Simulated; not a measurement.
FeS2:
```yaml
crystal:
  lattice:
    - [5.32368, 0.00000, 0.00000]
    - [0.00000, 5.32368, 0.00000]
    - [0.00000, 0.00000, 5.32368]
  atoms:
    - { symbol: Fe, position: [0.00000, 0.00000, 0.00000] }
    - { symbol: Fe, position: [0.50000, 0.00000, 0.50000] }
    - { symbol: Fe, position: [0.50000, 0.50000, 0.00000] }
    - { symbol: Fe, position: [0.00000, 0.50000, 0.50000] }
    - { symbol: S, position: [0.38169, 0.38169, 0.38169] }
    - { symbol: S, position: [0.11831, 0.61831, 0.88169] }
    - { symbol: S, position: [0.88169, 0.11831, 0.61831] }
    - { symbol: S, position: [0.61831, 0.88169, 0.11831] }
    - { symbol: S, position: [0.61831, 0.61831, 0.61831] }
    - { symbol: S, position: [0.88169, 0.38169, 0.11831] }
    - { symbol: S, position: [0.11831, 0.88169, 0.38169] }
    - { symbol: S, position: [0.38169, 0.11831, 0.88169] }
```

x, y and z are the axes in which the lattice vectors are written.

Q: Give the high-frequency dielectric tensor and the Born effective charge tensors of the independent atoms from DFPT, PBEsol in a plane-wave PAW code.

A: 
ε∞:
```
20.5  0.00  0.00
0.00  20.5  0.00
0.00  0.00  20.5
```
Z* of atom 1 (Fe), rows: field, columns: displacement, in e:
```
-5.22  -0.46  -0.04
-0.04  -5.22  -0.46
-0.46  -0.04  -5.22
```
Z* of atom 5 (S), rows: field, columns: displacement, in e:
```
 2.61   0.11  -0.02
-0.02   2.61   0.11
 0.11  -0.02   2.61
```

Space group Pa-3. The cell was relaxed with PBEsol under the symmetry of its start; of distortions, only those at the zone centre were tested. The workflow began spin-polarised and lost its moments.

Potentials: the later of the program's two PAW sets.
